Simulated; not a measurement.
## RaH3 in the BiF3-type structure

Level of theory: DFT, PBEsol, scalar-relativistic, no spin polarisation; plane waves to 600 eV with PAW datasets, Γ-centred 10×10×10 mesh, 0.05 eV Gaussian smearing. The datasets are the program's generated set soft_2.

```
CELL_PARAMETERS angstrom
0.00000 3.08593 3.08593
3.08593 0.00000 3.08593
3.08593 3.08593 0.00000
ATOMIC_POSITIONS crystal
Ra 0.00000 0.00000 0.00000
H 0.50000 0.50000 0.50000
H 0.25000 0.25000 0.25000
H 0.75000 0.75000 0.75000
```

The start was a prototype's sites filled with these elements, not a measured cell.

The cell is relaxed to zero pressure at this level.

The cell has space group Fm-3m (read at 0.01 Å). In it the stress is -0.03, -0.03, -0.03, 0.00, 0.00, 0.00 GPa and the largest force component 0.000 eV/Å. Each change below starts from this cell, without further relaxation. Stress is in GPa, positive in compression, in the order xx, yy, zz, yz, xz, xy; energies are counted from the cell above and are free energies with the smearing's entropy, which match forces and stress in a metal.

One atom was moved along a Cartesian axis, and these forces appeared. Which atom, and about how far?
| atom | Fx (eV/Å) | Fy | Fz |
| --- | --- | --- | --- |
| Ra1 | 0.000 | -0.357 | 0.000 |
| H2 | 0.000 | 0.086 | 0.000 |
| H3 | 0.000 | 0.136 | 0.000 |
| H4 | 0.000 | 0.136 | 0.000 |

Atom 1 (Ra) is moved by 0.08 Å along y; the energy changes by 14.3 meV per cell.

A single strain component, atoms carried along, gave the stress -0.01, -0.02, -0.02, 0.58, 0.00, 0.00. Which component, and about how large?

An engineering strain of -2 % in yz; the energy changes by 2.1 meV per cell.

 Scalar-relativistic only: spin–orbit splittings of the heavy atoms' levels are missing. The cell is a metal with an odd number of electrons, and spin polarisation wasn't tried.

Run times: 3 timed runs behind this (PBEsol single point; inputs of 4 atoms) needed 8.5 to 12 s of wall time each, on 4 threads of Arm Neoverse N1. Launch command: `dft run input.yaml --threads 4 --pin off --max-ram 4096MiB --backend cpu --events-out ev --progress --plain --runs-dir out`. The hosts were shared with other jobs. The program was a development build.
